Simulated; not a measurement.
# How far is this YF from the hull?

The calculation used DFT PBE, scalar-relativistic, plane waves, PAW. All cells share a 420 eV cutoff and Γ-centred k meshes spaced at most about 0.3 Å⁻¹ (about 0.25 or finer for metals, 2π included). No spin polarisation.

Energies over the elements count from the elements' standard structures at the same level (F₂ as a molecule), with no fitted energy shifts.

All energies are static (0 K, no zero-point motion).

The competitors are the elements and 1 reference phase of this chemical system (from databases or known types: YF3), relaxed at the same level; other known phases may be missing.

The candidate was reached from: ordered vacancies on the anion sites of fluorite.

```
Y F
1.0
     3.71154    0.00000    0.00000
     0.00000    3.71154    0.00000
     0.00000    0.00000    5.73802
Y F
2 2
Direct
  0.50000 0.00000 0.73368
  0.00000 0.50000 0.26632
  0.00000 0.00000 0.00000
  0.50000 0.50000 0.00000
```

Q: Into what would it decompose?

A: Its formation energy is -2.587 eV/atom. The lowest competing mixture at this composition is this:

| phase | space group | source | share of atoms | ΔE_f (eV/atom) |
| --- | --- | --- | --- | --- |
| Y | - | element | 0.3333 | 0.000 |
| YF3 | Pnma (No. 62) | COD | 0.6667 | -4.114 |

The mixture lies at -2.743 eV/atom, and the candidate lies 156 meV/atom above it. The candidate matches no cell in the subsets of the Crystallography Open Database and the Materials Project at hand. It is metastable at best. Whether it is a true minimum wasn't tested by phonons. It has the litharge type.
